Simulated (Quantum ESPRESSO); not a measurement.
Field gradients of K(BH)3 from PBE PAW (JTH datasets; density from pw.x of a modified build of Quantum ESPRESSO, gradients reconstructed from it by a script), 30 Ha, k-mesh 5×5×5 through Γ:

```
CELL_PARAMETERS angstrom
      0.00000     4.44993     4.44993
      4.44993     0.00000     4.44993
      4.44993     4.44993     0.00000
ATOMIC_POSITIONS crystal
  K  0.25000 0.25000 0.25000
  K  0.75000 0.75000 0.75000
  B  0.86256 0.13744 0.86256
  B  0.13744 0.86256 0.13744
  B  0.86256 0.13744 0.13744
  B  0.13744 0.86256 0.86256
  B  0.86256 0.86256 0.13744
  B  0.13744 0.13744 0.86256
  H  0.72686 0.72686 0.27314
  H  0.27314 0.27314 0.72686
  H  0.27314 0.72686 0.72686
  H  0.72686 0.27314 0.27314
  H  0.72686 0.27314 0.72686
  H  0.27314 0.72686 0.27314
```
The geometry is a computed Materials Project entry, not a measured one. It is K(BH)3 in Fm-3m; whether this form has been observed was not checked. Stability against distortions was not tested.

Vzz is the sum of three terms, each taken along its main axis: the smooth valence density, the ions (nucleus and frozen core) with the augmentation charges of all other spheres, and the all-electron minus smooth density in the atom's own sphere. The split hangs on the datasets.  Cores are frozen. Against all-electron runs on small test molecules, this scheme's |Vzz| missed by +19 % on B, −3 to +1 % on H.

| site | smooth valence density | ions and other spheres | own sphere | Vzz (a.u.) |
|---|---|---|---|---|
| B (atoms 3, 4, 5, 6, 7, 8) | -0.351 | 0.319 | … | … |
| H (atoms 9, 10, 11, 12, 13, 14) | -0.310 | 0.502 | … | … |

Q: What belongs in the gaps?

A: 
- B (atoms 3, 4, 5, 6, 7, 8), own sphere: -0.054
- B (atoms 3, 4, 5, 6, 7, 8), Vzz (a.u.): -0.087
- H (atoms 9, 10, 11, 12, 13, 14), own sphere: -0.001
- H (atoms 9, 10, 11, 12, 13, 14), Vzz (a.u.): 0.192
